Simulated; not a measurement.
Nb$_{2}$OSSe:
```xyz
5
Lattice="4.0589 0.0000 0.0000 0.0000 4.0589 0.0000 0.0000 0.0000 33.0000" Properties=species:S:1:pos:R:3 pbc="T T F"
O      0.0000     0.0000    15.8453
Nb     2.0294     0.0000    16.4135
Nb     0.0000     2.0294    16.4135
Se     2.0294     2.0294    18.2094
S      2.0294     2.0294    14.7906
```
Free-standing layer in the xy plane with vacuum along z and no interaction between images.

Relaxed with PBE.

Q: Tabulate the total density of states from PBE in a plane-wave PAW code.

A: States/eV per cell of 5 atoms, means over 0.25 eV bins, energy of the bin centre from the Fermi level.

```csv
E (eV),total
-7.90,1.18
-7.65,2.02
-7.40,3.62
-7.15,2.66
-6.90,1.79
-6.65,1.89
-6.40,2.84
-6.15,0.52
-5.90,3.83
-5.65,2.69
-5.40,1.60
-5.15,2.21
-4.90,1.95
-4.65,5.03
-4.40,2.88
-4.15,6.02
-3.90,4.92
-3.65,4.33
-3.40,5.43
-3.15,5.16
-2.90,1.74
-2.65,2.17
-2.40,3.19
-2.15,2.89
-1.90,1.35
-1.65,1.73
-1.40,3.22
-1.15,1.41
-0.90,1.25
-0.65,0.95
-0.40,1.54
-0.15,3.74
0.10,3.35
0.35,2.74
0.60,2.96
0.85,2.94
1.10,4.97
1.35,4.48
1.60,2.72
1.85,1.63
2.10,2.85
2.35,3.15
2.60,4.61
2.85,6.20
3.10,5.44
3.35,3.65
3.60,6.68
3.85,4.85
4.10,1.97
4.35,0.84
```

Space group P4mm (V2Se2O-type). The layer was typed in or built on a layer type; whether it exists free-standing was not checked. The PBE relaxation kept the symmetry of its start; its stability against distortions is not shown here. The workflow began spin-polarised and lost its moments. Spin–orbit coupling is left out wherever it is not named.

Potentials: the later of the program's two PAW sets.
